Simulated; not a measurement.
CdO:
```cif
data_CdO
_chemical_formula_sum 'O1 Cd1'
_space_group_name_H-M_alt 'P 1'
_space_group_IT_number 1
_cell_length_a 3.32753
_cell_length_b 3.32753
_cell_length_c 3.32753
_cell_angle_alpha 60.000
_cell_angle_beta 60.000
_cell_angle_gamma 60.000
loop_
_space_group_symop_operation_xyz
  'x, y, z'
loop_
_atom_site_label
_atom_site_type_symbol
_atom_site_fract_x
_atom_site_fract_y
_atom_site_fract_z
_atom_site_occupancy
O1 O 0.00000 0.00000 0.00000 1
Cd1 Cd 0.50000 0.50000 0.50000 1
```

Relaxed with r²SCAN. DFT-r²SCAN with PAW potentials gives a gap of 0.09 eV.

Question: What gap does HSE06 give on the same cell (PAW)?

Answer: 0.90 eV, 0.80 eV more. The hybrid was solved on a coarser mesh and at special points; its gap is the smallest among all of these.

```tsv
k	v1 r²SCAN	c1 r²SCAN	v1 HSE06	c1 HSE06
Γ	-1.36	0.09	-1.37	0.90
X	-2.31	4.60	___	___
L	0.00	5.07	___	___
W	-1.82	6.70	___	___
K	-1.26	6.14	___	___
```

Question: Top valence (v1) and lowest conduction level (c1) in eV from each method's valence maximum (which need not be a listed point): supply the withheld HSE06 values.

Answer: 
- X, v1 HSE06: -2.43
- X, c1 HSE06: 5.62
- W, v1 HSE06: -1.92
- W, c1 HSE06: 7.85
- L, v1 HSE06: 0.00
- L, c1 HSE06: 5.87
- K, v1 HSE06: -1.35
- K, c1 HSE06: 7.23

Cost on shared cores: the r²SCAN run (SCF on a 10×10×10 mesh, then bands and DOS) roughly 14 core-seconds, the HSE06 run (SCF on 8×8×8, then a few points) around 100 core-seconds (rough); the tasks are unlike.

Space group Fm-3m (rock salt). The cell was relaxed with r²SCAN under the symmetry of its start; phonons on a q-mesh show no instability. The volume moved by 20 % from the start of the relaxation. Spin–orbit coupling is left out wherever it is not named.

Potentials: the later of the program's two PAW sets.
